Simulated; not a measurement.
A starting guess for In₂TeO₂:

```
CELL_PARAMETERS angstrom
      3.80187     0.00000     0.00000
     -1.90093     3.29252     0.00000
      0.00000     0.00000     6.51890
ATOMIC_POSITIONS crystal
  In 0.66667 0.33333 0.78038
  In 0.33333 0.66667 0.21962
  Te 0.00000 0.00000 0.50000
  O  0.66667 0.33333 0.12817
  O  0.33333 0.66667 0.87183
```

Problem. What pressure and largest force component does PBE in a plane-wave PAW code find here?

Solution. 10.9 GPa and 2.21 eV/Å.

Problem. Cell and atoms are relaxed under the start's symmetry. What changes?

Solution. The volume grows by 11.8 % and the energy changes by -148 meV/atom; space group P-3m1. Structure at the end of this first relaxation, on a coarse k-mesh:
```
CELL_PARAMETERS angstrom
      3.79458     0.00000     0.00000
     -1.89729     3.28620     0.00000
      0.00000     0.00000     7.31794
ATOMIC_POSITIONS crystal
  In 0.66667 0.33333 0.80946
  In 0.33333 0.66667 0.19054
  Te 0.00000 0.00000 0.50000
  O  0.66667 0.33333 0.11890
  O  0.33333 0.66667 0.88110
```

The start of the workflow was typed in or built on a structure type; neither database checked (COD, Materials Project) lists it. Its standing as an ambient phase is unchecked. Symmetry was held in the PBE relaxation; its stability against distortions is not shown here. Spin–orbit coupling is left out wherever it is not named.

Potentials: the later of the program's two PAW sets.
